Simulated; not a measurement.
MoSe2 in space group P6_3/mmc (No. 194; Se on 4f, Mo on 2c) under volume change, PBE+D3(BJ) in a plane-wave PAW code, shape and atoms relaxed at each volume.

```json
[
 {"V (Å³/atom)": "17.963", "E − E(relaxed) (meV/atom)": "32.7", "P (GPa)": "6.86", "gap on the k-mesh (eV)": "0.44"},
 {"V (Å³/atom)": "18.555", "E − E(relaxed) (meV/atom)": "13.0", "P (GPa)": "3.93", "gap on the k-mesh (eV)": "0.55"},
 {"V (Å³/atom)": "19.147", "E − E(relaxed) (meV/atom)": "2.9", "P (GPa)": "1.66", "gap on the k-mesh (eV)": "0.66"},
 {"V (Å³/atom)": "19.739", "E − E(relaxed) (meV/atom)": "0.0", "P (GPa)": "0.00", "gap on the k-mesh (eV)": "0.77"},
 {"V (Å³/atom)": "20.332", "E − E(relaxed) (meV/atom)": "2.4", "P (GPa)": "-1.17", "gap on the k-mesh (eV)": "0.88"},
 {"V (Å³/atom)": "20.924", "E − E(relaxed) (meV/atom)": "8.2", "P (GPa)": "-1.92", "gap on the k-mesh (eV)": "0.99"},
 {"V (Å³/atom)": "21.516", "E − E(relaxed) (meV/atom)": "16.1", "P (GPa)": "-2.32", "gap on the k-mesh (eV)": "1.10"}
]
```

Q: What does a third-order Birch–Murnaghan fit give for V₀, B₀ and B′?

A: V₀ = 19.74 Å³/atom, B₀ = 45.4 GPa, B′ = 10.7.

Q: How does the gap respond to pressure near equilibrium?

A: dE_g/d ln V ≈ 3.7 eV, so dE_g/dP = −(dE_g/d ln V)/B₀ ≈ -81 meV/GPa (for the gap sampled on this mesh).

The PBE+D3(BJ) relaxation kept the symmetry of its start; phonons on a q-mesh show no instability. The run is not spin-polarised. Scalar-relativistic: spin–orbit coupling is off unless named, which matters more the heavier the elements.

Potentials: the later of the program's two PAW sets.
